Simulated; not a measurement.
A starting guess for ZrGe:

```
CELL_PARAMETERS angstrom
      4.49721     0.00000     0.00000
     -2.24860     3.89470     0.00000
      0.00000     0.00000     6.26801
ATOMIC_POSITIONS crystal
  Zr 0.00000 0.00000 0.00000
  Zr 0.00000 0.00000 0.50000
  Ge 0.33333 0.66667 0.25000
  Ge 0.66667 0.33333 0.75000
```

**Question.** What pressure does PBE (plane waves, PAW) find here?

**Answer.** -11.6 GPa.

**Question.** Cell and atoms are relaxed under the start's symmetry. What changes?

**Answer.** The volume shrinks by 21.4 % and the energy changes by -497 meV/atom; space group P6_3/mmc. Structure at the end of this first relaxation, on a coarse k-mesh:
```
CELL_PARAMETERS angstrom
      3.82076     0.00000     0.00000
     -1.91038     3.30887     0.00000
      0.00000     0.00000     6.82749
ATOMIC_POSITIONS crystal
  Zr 0.00000 0.00000 0.00000
  Zr 0.00000 0.00000 0.50000
  Ge 0.33333 0.66667 0.25000
  Ge 0.66667 0.33333 0.75000
```

The cell is a constructed one: a structure type filled with these elements; neither database checked (COD, Materials Project) lists it. Its standing as an ambient phase is unchecked. The PBE relaxation kept the symmetry of its start; its stability against distortions is not shown here. No spin polarisation was allowed.

Potentials: the later of the program's two PAW sets.
